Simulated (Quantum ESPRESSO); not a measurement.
Field gradients of NaSbF6 from PBE PAW (JTH datasets; density from pw.x of a modified build of Quantum ESPRESSO, gradients reconstructed from it by a script), 30 Ha, k-mesh 5×5×5 through Γ:

```
NaF6Sb
1.0
    0.00000     4.13460     4.13460
    4.13460     0.00000     4.13460
    4.13460     4.13460     0.00000
Na Sb F
1 1 6
Direct
  0.50000   0.50000   0.50000
  0.00000   0.00000   0.00000
  0.77128   0.77128   0.22872
  0.22872   0.22872   0.77128
  0.22872   0.77128   0.77128
  0.77128   0.22872   0.22872
  0.77128   0.22872   0.77128
  0.22872   0.77128   0.22872
```
The cell comes from the Materials Project (a computed structure). It is NaSbF6 in Fm-3m; whether this form has been observed was not checked. Stability against distortions was not tested. Forces on the atoms reach 0.29 eV/Å at this level.

Vzz is the sum of three terms, each taken along its main axis: the smooth valence density, the ions (nucleus and frozen core) with the augmentation charges of all other spheres, and the all-electron minus smooth density in the atom's own sphere. The split hangs on the datasets.  Cores are frozen. Against all-electron runs on small test molecules, this scheme's |Vzz| missed by −6 to +4 % (−29 % in KF) on F.

```tsv
site	smooth valence density	ions and other spheres	own sphere	Vzz (a.u.)
F (atoms 3, 4, 5, 6, 7, 8)	-0.204	0.505	[?]	[?]
```

Task: Fill in the missing entries.

Result: 
- F (atoms 3, 4, 5, 6, 7, 8), own sphere: 1.373
- F (atoms 3, 4, 5, 6, 7, 8), Vzz (a.u.): 1.673
